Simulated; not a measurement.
SrTe:
```
SrTe
1.0
    0.00000     3.35301     3.35301
    3.35301     0.00000     3.35301
    3.35301     3.35301     0.00000
Sr Te
1 1
Cartesian
  0.00000   0.00000   0.00000
  3.35301   3.35301   3.35301
```

Relaxed with r²SCAN. Special points in fractions of this cell's reciprocal vectors: Γ (0.000, 0.000, 0.000); X (0.500, 0.000, 0.500); U (0.625, 0.250, 0.625); K (0.375, 0.375, 0.750); L (0.500, 0.500, 0.500); W (0.500, 0.250, 0.750).

Task: List the band energies nearest the valence-band maximum at these points for r²SCAN with spin–orbit coupling (plane waves, PAW).

Result: In eV from the valence-band maximum; about four levels below and three above (degenerate sets whole), none deeper than 8.9 eV; points with the same levels are listed once.

| k | below | above |
|---|---|---|
| Γ | 0.00 0.00 0.00 0.00 | 3.26 3.26 3.49 3.49 3.49 3.49 |
| X | -1.21 -1.21 -0.77 -0.77 | 1.90 1.90 4.26 4.26 |
| U | -1.84 -1.84 -1.14 -1.14 | 3.01 3.01 5.24 5.24 |
| L | -1.51 -1.51 -1.12 -1.12 | 4.10 4.10 5.45 5.45 |
| W | -1.66 -1.66 -1.56 -1.56 | 4.10 4.10 4.19 4.19 |

Space group Fm-3m (rock salt). The cell was relaxed with r²SCAN under the symmetry of its start.

Potentials: the later of the program's two PAW sets.
